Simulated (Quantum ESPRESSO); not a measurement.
```xyz
10
Lattice="0.0000 4.0355 4.0355 4.0355 0.0000 4.0355 4.0355 4.0355 0.0000" Properties=species:S:1:pos:R:3 pbc="T T T"
Sr     6.0533     6.0533     6.0533
Sr     2.0178     2.0178     2.0178
Zn     4.0355     4.0355     4.0355
W      0.0000     0.0000     0.0000
O      4.0355     4.0355     6.1257
O      4.0355     4.0355     1.9454
O      6.1257     4.0355     4.0355
O      1.9454     4.0355     4.0355
O      4.0355     6.1257     4.0355
O      4.0355     1.9454     4.0355
```
The cell comes from the Materials Project (a computed structure). It is Sr2ZnWO6 in Fm-3m; whether this form has been observed was not checked. Stability against distortions was not tested. Forces on the atoms reach 0.48 eV/Å at this level. The run has no spin polarisation.

A lattice sum over point charges, one formal value an element (Sr +2, Zn +2, W +6, O -2), with no Sternheimer factor, costs far less than a self-consistent run. Taken along the main axis of each site's self-consistent tensor, it gives:

```csv
site,"V along that axis, point charges (a.u.)"
"O (atoms 5, 6, 7, 8, 9, 10)",0.211
```

How do the values of a PBE PAW density (pw.x of a modified build of Quantum ESPRESSO, JTH datasets) with the all-electron reconstruction of Petrilli and co-workers compare?


| site | Vzz, PAW (a.u.) | PAW over point charges |
|---|---|---|
| O | 0.248 | 1.2 |
  Cores are frozen. Against all-electron runs on small test molecules, this scheme's |Vzz| missed by −2 to +6 % on O.
